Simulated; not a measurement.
The cell whose phonons are given is a generated cell of BeNi: the first start was made by placing the elements on the sites of a structure type, and the end was not matched to a known phase here, so it may be hypothetical.

Phonons of a relaxed structure of BeNi by density-functional perturbation theory (low response-accuracy setting, no LO–TO term) at Γ and zone-boundary points with q components 0 or ½ of the primitive reciprocal vectors. Method: PBE (plane waves to 420 eV, PAW, scalar-relativistic). Γ-centred k-mesh 12×12×14, Fermi–Dirac smearing 0.05 eV. The values are rounded to 5 cm⁻¹; in metals and narrow-gap cells they move by 10 % and more with mesh and smearing.

```
BeNi
1.0
    4.72676     0.00000     0.00000
   -2.36338     4.09350     0.00000
    0.00000     0.00000     3.48330
Ni Be
3 3
Cartesian
  2.36338   0.00000   0.00000
  1.18169   2.04675   0.00000
 -1.18169   2.04675   0.00000
  0.00000   0.00000   0.00000
  0.00000   2.72900   1.74165
  2.36338   1.36450   1.74165
```

Space group P6/mmm (No. 191), AFLOW prototype AB_hP6_191_f_ad (B35, as in CoSn).

```json
[
 {"q": "Γ", "wavenumbers (cm⁻¹; i marks imaginary)": "0 (×3), 135 (×2), 150 (×2), 205 (×2), 310 (×2), 330 (×2), 350 (×2), 380, 575, 610"},
 {"q": "M (½, 0, 0)", "wavenumbers (cm⁻¹; i marks imaginary)": "65, 105, 115, 145, 175, 190, 195, 205, 235, 285, 310, 330, 345 (×2), 365 (×2), 580, 590"},
 {"q": "A (0, 0, ½)", "wavenumbers (cm⁻¹; i marks imaginary)": "125i (×2), 70 (×2), 135, 175, 210, 255 (×2), 295 (×2), 315 (×2), 325, 345 (×2), 605, 625"},
 {"q": "L (½, 0, ½)", "wavenumbers (cm⁻¹; i marks imaginary)": "125i, 50i, 110, 120, 150, 185, 205, 260, 275, 295, 305, 310, 315, 320, 335, 350, 600, 610"}
]
```

Question: What do these wavenumbers say about the structure?

Answer: It is dynamically unstable: imaginary modes at A (0, 0, ½) (125i cm⁻¹), L (½, 0, ½) (125i cm⁻¹).

No spin polarisation in the result. A magnetic state may lie lower.
